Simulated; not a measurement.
AlNi:
```yaml
crystal:
  lattice:
    - [2.86203, 0.00000, 0.00000]
    - [0.00000, 2.86203, 0.00000]
    - [0.00000, 0.00000, 2.86203]
  atoms:
    - { symbol: Al, position: [0.50000, 0.50000, 0.50000] }
    - { symbol: Ni, position: [0.00000, 0.00000, 0.00000] }
```

This is the PBEsol-relaxed structure.

All from DFT-PBEsol with PAW potentials, unless another level is named. Give the density of states at the Fermi level.

0.41 states/eV per atom (mean over ±0.08 eV).

And the formation energy from the elements (no fitted shifts)?

-0.67 eV/atom.

Space group Pm-3m (CsCl type). The cell was relaxed with PBEsol under the symmetry of its start; of distortions, only those at the zone centre were tested. The run is not spin-polarised. The references are the lowest solids computed at this level, not always the standard phases.

Potentials: the earlier of the program's two PAW sets. The files were generated under PBE; for other functionals the program regenerates the frozen cores, and for LDA and PBEsol the local potential too.
